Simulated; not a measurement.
**Ni3Pt (Pm-3m) at 2 levels of theory**

One geometry, relaxed with PBE; plane waves with PAW potentials, scalar-relativistic unless the row names spin-orbit coupling. Gaps are the least over mesh and band path; pressure is positive in compression.

```xyz
4
Lattice="3.6563 0.0000 0.0000 0.0000 3.6563 0.0000 0.0000 0.0000 3.6563" Properties=species:S:1:pos:R:3 pbc="T T T"
Ni    1.8281    0.0000    1.8281
Ni    0.0000    1.8281    1.8281
Ni    1.8281    1.8281    0.0000
Pt    0.0000    0.0000    0.0000
```

| level | cutoff (eV) | k mesh | gap (eV) | pressure (GPa) | largest moment (μB) |
| --- | --- | --- | --- | --- | --- |
| PBE | 420 | 12×12×12 | 0 | 0.0 | 0.76 |

Task: What comes out on the same cell with PBE with spin-orbit coupling?

Result:
```csv
level,cutoff (eV),k mesh,gap (eV),pressure (GPa),largest moment (μB)
PBE with spin-orbit coupling,420,12×12×12,0,-0.5,0.68
```

Spin-orbit coupling matters for the bands of heavy elements and enters only rows that name it.

It was relaxed from a Materials Project cell.

Time and hardware: 3 of the runs behind this (inputs of 4 atoms) took 32 s to 3 min of wall time each, on one thread of AMD EPYC 9R45 (Zen 5). The hosts were shared, so the times are rough. The program was a development build.
